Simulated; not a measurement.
Simulated powder pattern, Cu Kα1, λ = 1.54056 Å (kinematic, ideal powder, no thermal factors, no anomalous dispersion; the 30 strongest lines at most, above 1 %, up to 2θ = 90°):

```
2θ (°)  d (Å)  I/Imax (%)
------  -----  ----------
24.53   3.626         100
25.81   3.449          62
27.77   3.210          97
35.91   2.499          39
43.18   2.094          86
46.74   1.942          90
50.28   1.813          14
50.99   1.790          55
52.12   1.753          17
53.06   1.724         1.4
57.37   1.605         9.6
59.29   1.557         1.5
65.51   1.424          32
68.39   1.371          11
69.92   1.344          14
70.72   1.331         3.8
73.37   1.289          22
74.43   1.274         8.8
79.18   1.209          14
81.73   1.177          34
84.14   1.150         2.4
84.95   1.141          13
89.12   1.098          13
89.32   1.096         3.1
```

The pattern belongs to a structure relaxed with PBEsol in a plane-wave PAW code.

### Question
Which of these materials gives this?
A) Cu2Se, F-43m (Cu on 4c, Cu on 4b, Se on 4a)
B) CuI, wurtzite
C) CaO, zinc blende
D) CuF2, rutile

### Answer
B, CuI, wurtzite

### Question
Give the lattice parameters.

### Answer
a = 4.187 Å, c = 6.898 Å.

Space group P6_3mc (wurtzite). The first step of the workflow began from a Materials Project structure, measured or hypothetical; the Crystallography Open Database files this formula in space group No. 186, but the cells were not matched. It is not the phase usual at ambient conditions (space group No. 216). The PBEsol relaxation kept the symmetry of its start; whether a distortion lowers the energy is not shown. The run is not spin-polarised. Scalar-relativistic: spin–orbit coupling is off unless named, which matters more the heavier the elements.

Potentials: the later of the program's two PAW sets.
